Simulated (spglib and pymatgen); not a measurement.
# NiSb in P6₃/mmc

Space group P6₃/mmc (No. 194); a = 3.9297 Å, b = 3.9297 Å, c = 5.1162 Å, α = 90.00°, β = 90.00°, γ = 120.00°

| atom | site | symmetry | x | y | z |
|---|---|---|---|---|---|
| Ni | 2a | -3m. | 0.0000 | 0.0000 | 0.0000 |
| Sb | 2c | -6m2 | 0.3333 | 0.6667 | 0.2500 |

**Question.** Generate every atomic position in the conventional cell.

**Answer.** 4 atoms, in fractional coordinates:

```csv
atom,x,y,z
Ni,0.0000,0.0000,0.0000
Ni,0.0000,0.0000,0.5000
Sb,0.3333,0.6667,0.2500
Sb,0.6667,0.3333,0.7500
```

The structure is the DFT-relaxed one (GGA, GGA+U or r2SCAN) of Materials Project entry mp-810. Analysis: spglib and pymatgen, 0.01 Å.
